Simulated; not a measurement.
## VH2 under strain

Computed with DFT PBE, scalar-relativistic, plane waves, PAW. Settings: 420 eV cutoff, 12×12×8 k-mesh, Gaussian smearing of 0.10 eV, no spin polarisation.

The relaxed crystal:

```xyz
6
Lattice="2.1051 2.1051 0.0000 -2.1051 2.1051 0.0000 0.0000 0.0000 4.2101" Properties=species:S:1:pos:R:3 pbc="T T T"
V     0.0000    0.0000    0.0000
V     0.0000    2.1051    2.1051
H    -1.0525    1.0525    3.1576
H     1.0525    1.0525    3.1576
H     1.0525    1.0525    1.0525
H    -1.0525    1.0525    1.0525
```

Deformation: biaxial strain in the a-b plane, with the length and tilt of c and the atoms relaxed, all within the symmetry that the strain leaves. Energies are extrapolated to zero smearing.

| strain (%) | ΔE (meV/atom) | a (Å) | b (Å) | c (Å) |
| --- | --- | --- | --- | --- |
| -3.0 | 11.6 | 2.888 | 2.888 | 4.316 |
| -2.0 | 5.1 | 2.917 | 2.917 | 4.279 |
| -1.0 | 1.3 | 2.947 | 2.947 | 4.243 |
| +0.0 | 0.0 | 2.977 | 2.977 | 4.210 |
| +1.0 | 1.3 | 3.007 | 3.007 | 4.176 |
| +2.0 | 4.8 | 3.037 | 3.037 | 4.143 |
| +3.0 | 10.5 | 3.066 | 3.066 | 4.111 |

(1) What stiffness (1/V) d²E/dε² at zero strain does a cubic fit over all points give?

(2) How does the free axis c answer a small strain?

Answers

(1) A cubic fit gives (1/V) d²E/dε² = 631 GPa at zero strain (twice the biaxial modulus).

(2) Between the innermost points its strain is -0.80 times the applied one.

Wall-clock times with 6 atoms in the input, where recorded: PBE single point, 5.2 s; PBE cell relaxation (6 runs), 26 to 29 s each. They ran on one thread (processor not recorded). The times give a sense of scale, and aren't a controlled comparison. The program was a development build.
